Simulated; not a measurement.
MgF$_{2}$:
```cif
data_F4Mg2
_chemical_formula_sum 'Mg2 F4'
_space_group_name_H-M_alt 'P42/mnm'
_space_group_IT_number 136
_space_group_name_Hall '-P 4n 2n'
_cell_length_a 4.63869
_cell_length_b 4.63869
_cell_length_c 3.06203
_cell_angle_alpha 90.000
_cell_angle_beta 90.000
_cell_angle_gamma 90.000
loop_
_atom_site_label
_atom_site_type_symbol
_atom_site_symmetry_multiplicity
_atom_site_Wyckoff_symbol
_atom_site_fract_x
_atom_site_fract_y
_atom_site_fract_z
_atom_site_occupancy
Mg1 Mg 2 a 0.00000 0.00000 0.00000 1
F1 F 4 f 0.30339 0.30339 0.00000 1
```

Relaxed at zero pressure with DFT-PBEsol with PAW potentials.

### Question
The volume is raised by 6 % and shape and atoms relax at that volume. What pressure results, and how do the axes share the change?

### Answer
-5.0 GPa; a 2.2 %, b 2.2 %, c 1.5 %; the energy rises by 11 meV/atom.

### Question
The gap sampled on the k-mesh is 6.89 eV before. And after?

### Answer
6.53 eV.

### Question
Give the new structure.

### Answer

Space group P4₂/mnm (No. 136); a = b = 4.7406 Å, c = 3.1077 Å, α = β = γ = 90.00°

```json
[
 {"atom": "Mg", "site": "2a", "symmetry": "m.mm", "x": "0.0000", "y": "0.0000", "z": "0.0000"},
 {"atom": "F", "site": "4f", "symmetry": "m.2m", "x": "0.3048", "y": "0.3048", "z": "0.0000"}
]
```

The phase is kept; no other phase was compared at this pressure.

Space group P4_2/mnm (rutile). The cell was relaxed with PBEsol under the symmetry of its start.

Potentials: the later of the program's two PAW sets.
